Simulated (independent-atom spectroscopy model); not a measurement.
## Ca₂AgWO₆: ion backscattering

Material: Ca₂AgWO₆, density 5.895 g/cm³ (from a DFT-relaxed cell). Calculated for a thin film: kinematic factor at the mean atomic weight, Rutherford cross section in the laboratory frame with L'Ecuyer screening, area = atoms × cross section. Energy loss, isotope splitting and nuclear resonances are left out, resolution is ideal, and atoms about as light as the ion give no peak.

Conditions: 3 MeV ⁷Li ions, scattering angle 165°.

```tsv
energy (keV)	assignment	relative intensity	kinematic factor	cross section (b/sr)
471	O	4.7	0.1570	0.0567
1496	Ca	14.0	0.4988	0.504
2322	Ag	40.4	0.7741	2.91
2582	W	100.0	0.8606	7.21
```
